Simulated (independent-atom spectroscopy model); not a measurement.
Simulated: angle-resolved photoelectron peak ratio of a uniform film on a substrate, with effective attenuation lengths from TPP-2M inelastic mean free paths (nominal band gaps) corrected for elastic scattering by the single-scattering albedo, Dirac-Hartree-Slater cross sections, magic-angle geometry in the dipole approximation. Angles are from the surface normal. Film Ga₂O₃ (5.46 g/cm³) on GaAs (5.32 g/cm³), photon energy 1486.7 eV, peaks O 1s (film) and As 3p3/2 (substrate).

Attenuation lengths: 1.57 nm for the film peak in the film, 2.10 nm for the substrate peak in the film and 2.33 nm in the substrate.

Question: The model is R = R∞·[1 − exp(−d/(L_f cos θ))]/exp(−d/(L_s cos θ)), with L_f and L_s the lengths of the film and substrate peaks in the film, and R∞ = 1.733 the ratio of the two bulk signals. How thick is the film?

| emission angle (°) | film/substrate ratio |
| --- | --- |
| 0 | 3.99 |
| 10 | 4.08 |
| 20 | 4.39 |
| 30 | 5.01 |
| 40 | 6.17 |
| 45 | 7.13 |
| 50 | 8.55 |
| 55 | 10.8 |

Answer: d = 2.3 nm. At normal emission 1 − exp(−d/L_f) = 0.770 and exp(−d/L_s) = 0.335, which gives R ≈ 3.99.
